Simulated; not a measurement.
A comparison from first-principles data. In a compensated collinear magnet the operation that maps up-spin sites onto down-spin sites decides the bands: a translation or an inversion keeps both spins degenerate everywhere, while a rotation or mirror alone allows splitting without spin–orbit coupling (an altermagnet).

The yardstick is MnF2. Splitting is the largest difference between spin-up and spin-down bands on the standard k path, from 1.5 eV below to 1.5 eV above the band edges or Fermi level.

Levels of theory: sublattices related by: symmetry analysis of the relaxed cell; splitting, gap: r²SCAN, the compensated collinear order computed, no spin–orbit coupling; volume per atom: r²SCAN, relaxed cell.

Started from generated or typed cells, with no claim that the phase is known: CoAl (nearly CsCl type). Not checked to be the ambient phase: KVF3 (cubic perovskite); Co3S4 (Fd-3m, cF56); Co3O4 (Fd-3m, cF56); CoF2 (rutile). Magnetic states: KVF3 (cubic perovskite) antiferromagnetic, the lowest of the collinear orders tried; MnF2 antiferromagnetic, the lowest of the collinear orders tried; Co3S4 (Fd-3m, cF56) antiferromagnetic, the lowest of the collinear orders tried; Co3O4 (Fd-3m, cF56) antiferromagnetic, the lowest of the collinear orders tried; CoF2 (rutile) antiferromagnetic, the lowest of the collinear orders tried; CoAl (nearly CsCl type) antiferromagnetic, the lowest of the collinear orders tried. Functionals of the SCAN family are commonly reported to give itinerant 3d magnets too large moments and volumes. Ordered CoAl is nonmagnetic in reality, so its antiferromagnetism here is most likely such an overestimate, and its row describes the computed state only. No Hubbard U is applied to KVF3 (cubic perovskite), MnF2, Co3O4 (Fd-3m, cF56), CoF2 (rutile); semilocal functionals delocalise d and f states too much, which shrinks gaps and can make false metals. No gap (0.00) means none at this level, which can close a small real gap. Spin–orbit coupling is left out unless named.

```
crystal                    sublattices related by  splitting on the path (meV)  gap (eV)  V (Å³/atom)
------------------------  -----------------------  ---------------------------  --------  -----------
KVF3 (cubic perovskite)               translation                            0      2.28        13.97
MnF2 (rutile), reference  rotation or mirror only                          195      3.00        13.01
Co3S4 (Fd-3m, cF56)                     inversion                            0      0.48        15.05
Co3O4 (Fd-3m, cF56)                     inversion                            0      1.09         9.29
CoF2 (rutile)             rotation or mirror only                          233      1.75        11.54
CoAl (nearly CsCl type)               translation                            0      0.00        11.33
```

Definitions used: ratio = splitting/25.85 meV.

Problem. Work out splitting over k_BT for CoF2 (rutile).

Solution. 
1. splitting over k_BT: 233/25.85 = 9.0

Problem. Put the candidates in order of splitting over k_BT, highest first.

Solution. The same steps for every row:

| crystal | splitting/k_BT at 300 K |
|---|---|
| KVF3 (cubic perovskite) | 0.0 |
| MnF2 (rutile), reference | 7.5 |
| Co3S4 (Fd-3m, cF56) | 0.0 |
| Co3O4 (Fd-3m, cF56) | 0.0 |
| CoF2 (rutile) | 9.0 |
| CoAl (nearly CsCl type) | 0.0 |

Ranking by splitting over k_BT, highest first: CoF2 (rutile) (9.0 ± 0.93), MnF2 (7.5 ± 0.79), KVF3 (cubic perovskite) (0.0 ± 0.24) ≈ Co3S4 (Fd-3m, cF56) (0.0 ± 0.24) ≈ Co3O4 (Fd-3m, cF56) (0.0 ± 0.24) ≈ CoAl (nearly CsCl type) (0.0 ± 0.24). The ± follows from allowances picked for this note (splitting 10 % and 5 meV, 0.15 on the figure itself), carried to first order and added in quadrature; ≈ joins neighbours closer than their two ± added in quadrature. 1 of the 5 others clearly beat the reference on this figure.

Altermagnet by symmetry: MnF2, CoF2 (rutile). The others are spin-degenerate by symmetry.

The class belongs to the spin order computed, the lowest of at most a few collinear ones; another order changes it. Where several phases of a formula are at hand, those over 0.1 eV/atom above the lowest were not drawn (by r²SCAN where it compared them, else by the largest value; a layered or molecular lowest phase counts only with a dispersion term); other phases could lie lower still. Rows are a sample of compensated magnets, kept where two or more show a splitting; agreement with measurement did not enter. Limits of the draw: moments over 0.3 μB, a splitting over 5 meV where a rotation links the moments and under it elsewhere. As a rule kept out of such tables: 4f compounds, cells found unstable in the tests at hand, and runs set to a pressure or over 12 % in volume from the crystal's fullest run.
